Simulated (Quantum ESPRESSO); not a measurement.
Field gradients of KNaCl2 from PBE PAW (JTH datasets; density from pw.x of a modified build of Quantum ESPRESSO, gradients reconstructed from it by a script). The input of pw.x:

```
&CONTROL
  calculation = 'scf'
  prefix = 'x'
  pseudo_dir = './pseudo'
  outdir = './out'
  tprnfor = .true.
/
&SYSTEM
  ibrav = 0
  nat = 4
  ntyp = 3
  ecutwfc = 60
  ecutrho = 240
  occupations = 'fixed'
  nbnd = 20
/
&ELECTRONS
  conv_thr = 1e-11
/
ATOMIC_SPECIES
K 39.098 K.GGA_PBE-JTH.UPF
Na 22.990 Na.GGA_PBE-JTH.UPF
Cl 35.450 Cl.GGA_PBE-JTH.UPF
CELL_PARAMETERS angstrom
    2.086319947855     1.204537383510     6.949490000000
   -2.086319947855     1.204537383510     6.949490000000
    0.000000000000    -2.409074767020     6.949490000000
ATOMIC_POSITIONS crystal
K      0.500000000000     0.500000000000     0.500000000000
Na     0.000000000000     0.000000000000     0.000000000000
Cl     0.742384606018     0.742384606018     0.742384606018
Cl     0.257615393982     0.257615393982     0.257615393982
K_POINTS automatic
6 6 6 0 0 0
```
The cell was made here from a computed Materials Project entry: Cl3 and its equivalents moved by 0.04 Å along (0.00, 0.00, 1.00), space group kept. The parent is KNaCl2 in R-3m; whether this form has been observed was not checked. Stability against distortions was not tested.

Vzz is the sum of three terms, each taken along its main axis: the smooth valence density, the ions (nucleus and frozen core) with the augmentation charges of all other spheres, and the all-electron minus smooth density in the atom's own sphere. The split hangs on the datasets.  Cores are frozen. Against all-electron runs on small test molecules, this scheme's |Vzz| missed by +10 % on K. Na had no test against all-electron runs.

```tsv
site	smooth valence density	ions and other spheres	own sphere	Vzz (a.u.)
K (atom 1)	-0.013	0.006	(withheld)	(withheld)
Na (atom 2)	0.010	-0.007	(withheld)	(withheld)
```

Q: What belongs in the gaps?

A: 
- K (atom 1), own sphere: -0.091
- K (atom 1), Vzz (a.u.): -0.098
- Na (atom 2), own sphere: 0.019
- Na (atom 2), Vzz (a.u.): 0.021
